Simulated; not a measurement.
## Rb4Br and its competing phases

Level of theory: DFT PBE, scalar-relativistic, plane waves, PAW. Settings: cutoff 420 eV, Γ-centred meshes spaced at most about 0.3 Å⁻¹, and about 0.25 Å⁻¹ or finer for metals (2π included), Gaussian smearing. No spin polarisation.

The zero of energy is the elements' standard structures at the same level; no fitted shifts are applied. The references include crystalline Br.

All energies are static (0 K, no zero-point motion). A magnetic state wasn't ruled out in cells without spin, among them Rb4Br P4/mmm. The reference form of Br is held partly by dispersion forces, which this level lacks.

The competitors are the elements and 2 reference phases of this chemical system (from databases or known types: RbBr, RbBr3), relaxed at the same level; other known phases may be missing.

The candidate was reached from: ordered vacancies on the anion sites of antifluorite.

```yaml
crystal:
  lattice:
    - [6.26199, 0.00000, 0.00000]
    - [0.00000, 6.26199, 0.00000]
    - [0.00000, 0.00000, 8.92048]
  atoms:
    - { symbol: Rb, position: [0.50000, 0.00000, 0.24158] }
    - { symbol: Rb, position: [0.00000, 0.50000, 0.75842] }
    - { symbol: Rb, position: [0.50000, 0.00000, 0.75842] }
    - { symbol: Rb, position: [0.00000, 0.50000, 0.24158] }
    - { symbol: Br, position: [0.00000, 0.00000, 0.00000] }
```

**Question.** Is it stable, and against what?

**Answer.** Not stable. Its formation energy is -0.561 eV/atom. The lowest competing mixture at this composition is this:

```
phase      space group         source  share of atoms  ΔE_f (eV/atom)
   Rb                -        element          0.6000         -0.0019
 RbBr  Fm-3m (No. 225)  textbook type          0.4000          -1.770
```

The lowest database cell of Rb (-0.0019) lies slightly below the reference, hence the non-zero entry.

The mixture lies at -0.709 eV/atom, and the candidate lies 148 meV/atom above it. The candidate matches no cell in the subsets of the Crystallography Open Database and the Materials Project at hand. It is metastable at best. Whether it is a true minimum wasn't tested by phonons.
